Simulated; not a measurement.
Sc₂Si₂O₇ in space group C2/m (No. 12; Pearson symbol mS22), plane-wave PAW PBEsol. The conduction-band minimum lies at Y, with 1 equivalent valley. Second derivatives d²E/dk² of the lowest band at one valley (eV·Å²), along Cartesian directions:

```tsv
direction	d²E/dk²
[100]	4.128
[010]	4.655
[001]	3.286
[110]	4.392
[101]	3.904
[011]	3.971
```

Problem. Find the principal effective masses, the density-of-states mass and the conductivity mass.

Solution. Off-diagonal terms follow from H_xy = H[110] − (H_xx + H_yy)/2, and m*/mₑ = 7.620 eV·Å² over each eigenvalue: 1.6, 1.8, 2.4. One valley's DOS mass (m₁m₂m₃)^(1/3) = 1.9, conductivity mass 3/(Σ 1/mᵢ) = 1.9 mₑ.

Problem. What effective density of states Nc follows at 300 K for parabolic valleys?

Solution. Nc = 2.509e19 × 1 × (1.9)^(3/2) ≈ 6.6e19 cm⁻³.

The first step of the workflow began from a Materials Project structure, measured or hypothetical; the Crystallography Open Database files this formula in space group No. 12, but the cells were not matched. Its standing as an ambient phase is unchecked. Symmetry was held in the PBEsol relaxation; whether a distortion lowers the energy is not shown. No spin polarisation was allowed.

Potentials: the later of the program's two PAW sets.

Edges and masses are those of Kohn–Sham bands, whose gap is no quasiparticle gap.
